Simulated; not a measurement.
AlN:
```
AlN
1.0
    0.00000     2.02226     2.02226
    2.02226     0.00000     2.02226
    2.02226     2.02226     0.00000
Al N
1 1
Direct
  0.50000   0.50000   0.50000
  0.00000   0.00000   0.00000
```

x, y and z are the axes in which the lattice vectors are written.

Task: Give the high-frequency dielectric tensor and the Born effective charge tensors of the independent atoms from DFPT, DFT-PBEsol with PAW potentials.

Result: 
ε∞:
```
5.17  0.00  0.00
0.00  5.17  0.00
0.00  0.00  5.17
```
Z* of atom 1 (Al), rows: field, columns: displacement, in e:
```
2.97  0.00  0.00
0.00  2.97  0.00
0.00  0.00  2.97
```
Z* of atom 2 (N), rows: field, columns: displacement, in e:
```
-2.97   0.00   0.00
 0.00  -2.97   0.00
 0.00   0.00  -2.97
```

Space group Fm-3m (rock salt). This is a known high-pressure phase of the composition, computed here at zero pressure and temperature. The cell was relaxed with PBEsol under the symmetry of its start; phonons on a q-mesh show no instability. The volume moved by -16 % from the start of the relaxation.

Potentials: the earlier of the program's two PAW sets. The files were generated under PBE; for other functionals the program regenerates the frozen cores, and for LDA and PBEsol the local potential too.
